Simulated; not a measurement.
In PBE in a plane-wave PAW code, O in the α-O2 structure (C2/m) relaxes to a = 6.519 Å, b = 3.802 Å, c = 4.981 Å, β = 125.3°.

It is gapped at this level: 1.84 eV (indirect). These values are for ferromagnetic order, though an antiferromagnetic order in a doubled cell came out lower in energy by less than 1 meV per atom, a near-tie. The net moment is 1.00 μB per atom.

The PBE relaxation kept the symmetry of its start. Magnetic state: ferromagnetic, chosen from 5 collinear starts compared on coarse meshes (ties went to the first, and starts can fall back to one state), not a proven ground state. Textbook magnetic order: antiferromagnetic. The substance is a gas or liquid at ambient conditions; this is its low-temperature solid. No Hubbard U is applied. A crystal of weakly bound molecules computed without a dispersion correction: the cell and the soft elastic constants depend strongly on that.

Potentials: the later of the program's two PAW sets.
